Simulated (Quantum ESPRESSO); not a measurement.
# Quadrupole interaction in CsCaBr3 (changed cell)

```yaml
crystal:
  lattice:
    - [5.68013, 0.00000, 0.00000]
    - [0.00000, 5.68013, 0.00000]
    - [0.00000, 0.00000, 5.76576]
  atoms:
    - { symbol: Cs, position: [0.00000, 0.00000, 0.00000] }
    - { symbol: Ca, position: [0.50000, 0.50000, 0.50000] }
    - { symbol: Br, position: [0.50000, 0.00000, 0.50000] }
    - { symbol: Br, position: [0.00000, 0.50000, 0.50000] }
    - { symbol: Br, position: [0.50000, 0.50000, 0.00000] }
```
The cell was made here from a computed Materials Project entry: strained by +1 % along the cube axis and by -0.5 % across it, atoms relaxed (PBE without dispersion, pw.x of a modified build of Quantum ESPRESSO, symmetry kept). The parent is CsCaBr3 in Pm-3m; whether this form has been observed was not checked. Stability against distortions was not tested.

Computed: field gradients by the PAW reconstruction of the field gradient on a scalar-relativistic PBE ground state (Quantum ESPRESSO, JTH datasets), 20 Ha, k-mesh 4×4×4 through Γ.

| site | site symmetry | Vzz (a.u.) | η_Q | ∣C_Q∣ (MHz) |
|---|---|---|---|---|
| Cs (atom 1) | 4/mmm | under 0.02 | – | under 0.016 (¹³³Cs) |
| Ca (atom 2) | 4/mmm | 0.047 | 0.00 | 0.45 (⁴³Ca) |
| Br1 (atoms 3, 4) | mmm | 0.923 | 0.06 | 67.9 (⁷⁹Br) |
| Br2 (atom 5) | 4/mmm | 0.977 | 0.00 | 71.8 (⁷⁹Br) |

Quadrupole moments taken as inputs (sizes, barn, from the tables of PySCF and pymatgen): ¹³³Cs 0.00343, ⁴³Ca 0.0408, ⁷⁹Br 0.313.

Principal values are ordered |Vxx| ≤ |Vyy| ≤ |Vzz|, η = (Vxx − Vyy)/Vzz, and C_Q = eQVzz/h is given by its size. Cores are frozen. Against all-electron runs on small test molecules, this scheme's |Vzz| missed by −5 % on Br. Ca had no test against all-electron runs. Static lattice: thermal averaging is not included.
